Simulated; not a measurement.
Consider the following.

Relaxed ZrIr3 (Cu3Au type):

```
CELL_PARAMETERS angstrom
      7.82139     0.00000     0.00000
      3.91070     3.91070     0.00000
      3.91070     0.00000     3.91070
ATOMIC_POSITIONS crystal
  Zr 0.00000 0.00000 0.00000
  Zr 0.50000 0.00000 0.00000
  Ir 0.00000 0.50000 0.00000
  Ir 0.50000 0.50000 0.00000
  Ir 0.50000 0.50000 0.50000
  Ir 0.00000 0.50000 0.50000
  Ir 0.00000 0.00000 0.50000
  Ir 0.50000 0.00000 0.50000
```

The atoms are displaced by Q × the pattern below (from a DFPT mode at R = (0.5, 0.5, 0.5), largest move 1; Q in Å), at fixed cell. It is one choice among 3 degenerate patterns. (q is in reciprocal vectors of the primitive cell; the cell shown is doubled to hold the pattern.)

```json
[
 {"atom": "Zr1", "x": "0.000", "y": "0.000", "z": "1.000"},
 {"atom": "Zr2", "x": "0.000", "y": "0.000", "z": "-1.000"},
 {"atom": "Ir5", "x": "0.000", "y": "-0.368", "z": "0.000"},
 {"atom": "Ir6", "x": "0.000", "y": "0.368", "z": "0.000"},
 {"atom": "Ir7", "x": "-0.368", "y": "0.000", "z": "0.000"},
 {"atom": "Ir8", "x": "0.368", "y": "0.000", "z": "0.000"}
]
```

Atoms not listed stay in place.

The numbers are results of LDA (plane waves to 420 eV, PAW, scalar-relativistic), not measurements. k mesh 12×12×12 (Γ-centred), Fermi-Dirac smearing 0.05 eV. Energies are smeared free energies. With partly filled bands, energies and forces of such displacements shift with the k mesh and the smearing. Spin-orbit coupling is left out, though Ir is heavy. ZrIr3 is run without spin polarisation. ZrIr3 was relaxed with its symmetry unable to fall. ΔE is measured from the undisplaced structure.

The scan covers Q from -0.180 to 0.180 Å in 13 points.

Task: Is this a single well or a double well?

Result: A single well with its minimum at or next to zero displacement.

Task: Which space group does the distorted structure have?

Result: I4/mmm (No. 139), lowered from Pm-3m.

Task: What is the energy change at Q = 0.180 Å?

Result: 885 meV/cell.

Task: What harmonic wavenumber does the curvature at Q = 0 give?

Result: 221 cm⁻¹.

(For displaced atoms, the force is minus the slope of the energy, and its curvature is a force constant, which sets phonon frequencies.)
